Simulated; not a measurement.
CsPbF3:
```cif
data_CsF3Pb
_chemical_formula_sum 'Cs1 Pb1 F3'
_space_group_name_H-M_alt 'Pm-3m'
_space_group_IT_number 221
_space_group_name_Hall '-P 4 2 3'
_cell_length_a 4.90596
_cell_length_b 4.90596
_cell_length_c 4.90596
_cell_angle_alpha 90.000
_cell_angle_beta 90.000
_cell_angle_gamma 90.000
loop_
_atom_site_label
_atom_site_type_symbol
_atom_site_symmetry_multiplicity
_atom_site_Wyckoff_symbol
_atom_site_fract_x
_atom_site_fract_y
_atom_site_fract_z
_atom_site_occupancy
Cs1 Cs 1 b 0.50000 0.50000 0.50000 1
Pb1 Pb 1 a 0.00000 0.00000 0.00000 1
F1 F 3 d 0.00000 0.00000 0.50000 1
```

Relaxed with PBE.

### Question
Which orbitals make up the states near the band edges in plane-wave PAW PBE?

### Answer
Top 1 eV of the valence band: F 2p 61 %, Pb 6s 33 %. Bottom 1 eV of the conduction band: Pb 6p 73 %, F 2p 7 %, Cs 6s 7 %, F 2s 6 %, outside the projected shells 5 %. Projections are on Löwdin-orthogonalised atomic valence shells; empty p or d shells of many metals are not among them.

### Question
Tabulate the density of states.

### Answer
States/eV per cell of 5 atoms, in 0.25 eV bins, energy from the valence-band maximum.

| E (eV) | total | F 2p | Cs 5p | Pb 6p |
|---|---|---|---|---|
| -7.85 | 10.93 | 0.77 | 8.62 | 0.10 |
| -7.60 | 15.01 | 0.57 | 13.57 | 0.13 |
| -7.35 | 1.70 | 0.38 | 0.56 | 0.03 |
| -7.10 | 1.34 | 0.34 | 0.24 | 0.02 |
| -6.85 | 0.89 | 0.22 | 0.11 | 0.01 |
| -6.60 | 0.40 | 0.09 | 0.03 | 0.01 |
| -6.35 | 0.19 | 0.04 | 0.01 | 0.00 |
| -6.10 | 0.08 | 0.01 | 0.00 | 0.00 |
| -5.85 | 0.01 | 0.00 | 0.00 | 0.00 |
| -5.60 | 0.00 | 0.00 | 0.00 | 0.00 |
| -5.35 | 0.00 | 0.00 | 0.00 | 0.00 |
| -5.10 | 0.00 | 0.00 | 0.00 | 0.00 |
| -4.85 | 0.00 | 0.00 | 0.00 | 0.00 |
| -4.60 | 5.24 | 4.28 | 0.04 | 0.87 |
| -4.35 | 3.04 | 2.52 | 0.02 | 0.43 |
| -4.10 | 2.61 | 2.19 | 0.02 | 0.30 |
| -3.85 | 2.67 | 2.28 | 0.02 | 0.23 |
| -3.60 | 8.82 | 7.93 | 0.06 | 0.35 |
| -3.35 | 17.11 | 16.56 | 0.20 | 0.07 |
| -3.10 | 22.94 | 22.52 | 0.13 | 0.09 |
| -2.85 | 2.22 | 2.13 | 0.00 | 0.01 |
| -2.60 | 0.46 | 0.34 | 0.00 | 0.01 |
| -2.35 | 0.57 | 0.40 | 0.00 | 0.02 |
| -2.10 | 0.77 | 0.51 | 0.00 | 0.03 |
| -1.85 | 1.17 | 0.77 | 0.00 | 0.04 |
| -1.60 | 1.18 | 0.75 | 0.00 | 0.05 |
| -1.35 | 1.06 | 0.66 | 0.00 | 0.05 |
| -1.10 | 0.97 | 0.60 | 0.00 | 0.04 |
| -0.85 | 0.69 | 0.42 | 0.00 | 0.03 |
| -0.60 | 0.32 | 0.19 | 0.00 | 0.02 |
| -0.35 | 0.16 | 0.09 | 0.00 | 0.01 |
| -0.10 | 0.03 | 0.02 | 0.00 | 0.00 |
| 0.15 | 0.00 | 0.00 | 0.00 | 0.00 |
| 0.40 | 0.00 | 0.00 | 0.00 | 0.00 |
| 0.65 | 0.00 | 0.00 | 0.00 | 0.00 |
| 0.90 | 0.00 | 0.00 | 0.00 | 0.00 |
| 1.15 | 0.00 | 0.00 | 0.00 | 0.00 |
| 1.40 | 0.00 | 0.00 | 0.00 | 0.00 |
| 1.65 | 0.00 | 0.00 | 0.00 | 0.00 |
| 1.90 | 0.00 | 0.00 | 0.00 | 0.00 |
| 2.15 | 0.00 | 0.00 | 0.00 | 0.00 |
| 2.40 | 0.00 | 0.00 | 0.00 | 0.00 |
| 2.65 | 0.00 | 0.00 | 0.00 | 0.00 |
| 2.90 | 0.00 | 0.00 | 0.00 | 0.00 |
| 3.15 | 0.44 | 0.01 | 0.00 | 0.37 |
| 3.40 | 1.35 | 0.07 | 0.01 | 1.02 |
| 3.65 | 3.44 | 0.25 | 0.04 | 2.48 |
| 3.90 | 2.98 | 0.26 | 0.03 | 2.10 |
| 4.15 | 2.17 | 0.22 | 0.02 | 1.45 |
| 4.40 | 2.10 | 0.22 | 0.01 | 1.30 |
| 4.65 | 1.78 | 0.19 | 0.01 | 1.16 |
| 4.90 | 1.88 | 0.22 | 0.01 | 1.30 |
| 5.15 | 2.74 | 0.26 | 0.01 | 1.41 |
| 5.40 | 3.37 | 0.41 | 0.01 | 2.01 |
| 5.65 | 2.44 | 0.27 | 0.00 | 1.21 |
| 5.90 | 3.54 | 0.16 | 0.00 | 0.56 |
| 6.15 | 2.82 | 0.13 | 0.00 | 0.49 |
| 6.40 | 3.43 | 0.09 | 0.01 | 0.43 |
| 6.65 | 4.26 | 0.06 | 0.01 | 0.30 |
| 6.90 | 4.15 | 0.05 | 0.00 | 0.21 |
| 7.15 | 6.01 | 0.06 | 0.00 | 0.15 |
| 7.40 | 4.66 | 0.05 | 0.00 | 0.22 |
| 7.65 | 3.14 | 0.04 | 0.00 | 0.20 |

The workflow started from a Materials Project entry (that database holds measured and hypothetical structures alike); the Crystallography Open Database files this formula in space group No. 221, but the cells were not matched. Whether it is the stable phase at ambient conditions was not checked. The cell was relaxed with PBE under the symmetry of its start; whether a distortion lowers the energy is not shown. Spin–orbit coupling is left out wherever it is not named.

Potentials: the later of the program's two PAW sets.
